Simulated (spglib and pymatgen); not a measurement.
Space group P4₂/mnm (No. 136); a = b = 4.644 Å, c = 3.199 Å, α = β = γ = 90.00°

```csv
atom,site,symmetry,x,y,z
Co,2a,m.mm,0.0000,0.0000,0.0000
F,4f,m.2m,0.3043,0.3043,0.0000
```

### Question
Which reflections appear in the electron diffraction pattern down [110]?

### Answer
one of each Friedel pair, out to 0.99 1/Å (kinematic intensities, thin crystal, no double diffraction; above 0.5 % of the strongest):

```tsv
hkl	g (1/Å)	d (Å)	I (%)
1 -1 0	0.305	3.283	100
1 -1 1	0.436	2.291	25
1 -1 -1	0.436	2.291	25
2 -2 0	0.609	1.642	62
002	0.625	1.600	89
2 -2 1	0.685	1.461	2.5
2 -2 -1	0.685	1.461	2.5
1 -1 2	0.695	1.438	25
1 -1 -2	0.695	1.438	25
2 -2 2	0.873	1.146	29
2 -2 -2	0.873	1.146	29
3 -3 0	0.914	1.094	30
3 -3 1	0.966	1.036	0.5
3 -3 -1	0.966	1.036	0.5
1 -1 3	0.986	1.014	5.2
1 -1 -3	0.986	1.014	5.2
```

Structure: Materials Project mp-555908, relaxed with DFT. By spglib and pymatgen, symprec 0.01 Å.
